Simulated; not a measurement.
InP (zinc blende, space group No. 216) under volume change, LDA in a plane-wave PAW code, scaled uniformly.

```
V (Å³/atom)  E − E(relaxed) (meV/atom)  P (GPa)  gap on the k-mesh (eV)
-----------  -------------------------  -------  ----------------------
22.499                            53.2     8.36                    1.08
23.240                            22.3     5.09                    0.91
23.982                             5.3     2.34                    0.74
24.724                             0.0     0.01                    0.58
25.465                             4.7    -1.96                    0.42
26.207                            17.7    -3.62                    0.26
26.949                            37.8    -5.02                    0.11
```

Task: What does a third-order Birch–Murnaghan fit give for V₀, B₀ and B′?

Result: V₀ = 24.73 Å³/atom, B₀ = 71.2 GPa, B′ = 4.6.

Task: How does the gap respond to pressure near equilibrium?

Result: dE_g/d ln V ≈ -5.4 eV, so dE_g/dP = −(dE_g/d ln V)/B₀ ≈ 76 meV/GPa (for the gap sampled on this mesh).

Space group F-43m (zinc blende). The LDA relaxation kept the symmetry of its start. Scalar-relativistic: spin–orbit coupling is off unless named, which matters more the heavier the elements.

Potentials: the earlier of the program's two PAW sets. The files were generated under PBE; for other functionals the program regenerates the frozen cores, and for LDA and PBEsol the local potential too.
